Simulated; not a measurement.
CeS:
```
CeS
1.0
    0.00000     2.84250     2.84250
    2.84250     0.00000     2.84250
    2.84250     2.84250     0.00000
Ce S
1 1
Direct
  0.00000   0.00000   0.00000
  0.50000   0.50000   0.50000
```

Relaxed with r²SCAN. Special points in fractions of this cell's reciprocal vectors: Γ (0.000, 0.000, 0.000); X (0.500, 0.000, 0.500); U (0.625, 0.250, 0.625); K (0.375, 0.375, 0.750); L (0.500, 0.500, 0.500); W (0.500, 0.250, 0.750).

### Question
List the band energies nearest the Fermi level at these points for DFT-r²SCAN with PAW potentials.

### Answer
In eV from the Fermi level; about four levels below and three above (degenerate sets whole), none deeper than 8.9 eV; points with the same levels are listed once.

```
k                    below                above
-  -----------------------  -------------------
Γ  -3.68 -3.68 -3.68 -0.02       0.22 0.22 0.22
X  -4.07 -3.70 -3.70 -2.05       0.30 0.39 0.43
U  -4.90 -4.48 -4.18 -0.74       0.21 0.39 0.40
L  -6.34 -5.27 -5.27 -0.01  0.26 0.26 0.43 0.43
W  -4.17 -4.17 -0.12 -0.12  0.39 0.39 0.42 0.42
```

Space group Fm-3m (rock salt). The first step of the workflow began from a Materials Project structure, measured or hypothetical; the Crystallography Open Database files this formula in space group No. 225, but the cells were not matched. Its standing as an ambient phase is unchecked. The cell was relaxed with r²SCAN under the symmetry of its start; of distortions, only those at the zone centre were tested. No spin polarisation was allowed. The 4f shell is in the valence. No Hubbard U is applied. Scalar-relativistic: spin–orbit coupling is off unless named, which matters more the heavier the elements.

Potentials: the later of the program's two PAW sets.
